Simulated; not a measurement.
Input:

LaTaO$_{4}$:
```cif
data_La4O16Ta4
_chemical_formula_sum 'La4 Ta4 O16'
_space_group_name_H-M_alt 'Cmc21'
_space_group_IT_number 36
_space_group_name_Hall 'C 2c -2'
_cell_length_a 3.95251
_cell_length_b 14.71242
_cell_length_c 5.64862
_cell_angle_alpha 90.000
_cell_angle_beta 90.000
_cell_angle_gamma 90.000
loop_
_space_group_symop_operation_xyz
  'x, y, z'
  '-x, -y, z+1/2'
  '-x, y, z'
  'x, -y, z+1/2'
  'x+1/2, y+1/2, z'
  '-x+1/2, -y+1/2, z+1/2'
  '-x+1/2, y+1/2, z'
  'x+1/2, -y+1/2, z+1/2'
loop_
_atom_site_label
_atom_site_type_symbol
_atom_site_symmetry_multiplicity
_atom_site_Wyckoff_symbol
_atom_site_fract_x
_atom_site_fract_y
_atom_site_fract_z
_atom_site_occupancy
La1 La 4 a 0.00000 0.17129 0.16925 1
Ta1 Ta 4 a 0.00000 0.41484 0.21644 1
O1 O 4 a 0.00000 0.08658 0.74928 1
O2 O 4 a 0.00000 0.53066 0.05912 1
O3 O 4 a 0.00000 0.30103 0.42297 1
O4 O 4 a 0.00000 0.66326 0.44956 1
```
(The calculation used a cell of 12 atoms; values per cell refer to that cell.)

This is the r²SCAN-relaxed structure.

Question: All from r²SCAN in a plane-wave PAW code, unless another level is named. Give the hole effective mass.

Answer: 1.6, 3.1, 4.0 mₑ (principal values).

Question: Give the electron effective mass.

Answer: 1.3, 1.5, 1.8 mₑ (principal values).

Space group Cmc2_1. The first step of the workflow began from a Materials Project structure, measured or hypothetical; the Crystallography Open Database files this formula in space group No. 36, but the cells were not matched. Its standing as an ambient phase is unchecked. Symmetry was held in the r²SCAN relaxation; its stability against distortions is not shown here. The run is not spin-polarised. Scalar-relativistic: spin–orbit coupling is off unless named, which matters more the heavier the elements.

Potentials: the later of the program's two PAW sets.

Edges and masses are those of Kohn–Sham bands, whose gap is no quasiparticle gap.
